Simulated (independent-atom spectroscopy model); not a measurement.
Calculated for a thin film: kinematic factor at the mean atomic weight, Rutherford cross section in the laboratory frame with L'Ecuyer screening, area = atoms × cross section. Energy loss, isotope splitting and nuclear resonances are left out, resolution is ideal, and atoms about as light as the ion give no peak. Conditions: 1 MeV ⁴He ions, scattering angle 120°.

Question: Which composition gives this spectrum?

```tsv
energy (keV)	relative intensity
842	22.8
893	100.0
923	90.2
```

In this model the signal per atom, relative to the largest, is 0.253 for the peak at 842, 0.555 for the peak at 893, 1.00 for the peak at 923.

A. SmGaPd₂
B. Sm₂Ga₁₂Pd
C. SmGaPd
D. SmGa₃Pd

Answer: A. Assignments: 842 Ga, 893 Pd, 923 Sm. Intensity over signal per atom gives Ga 22.8/0.253 ≈ 90, Pd 100.0/0.555 ≈ 180, Sm 90.2/1.00 ≈ 90, in the ratio 1 : 2 : 1.
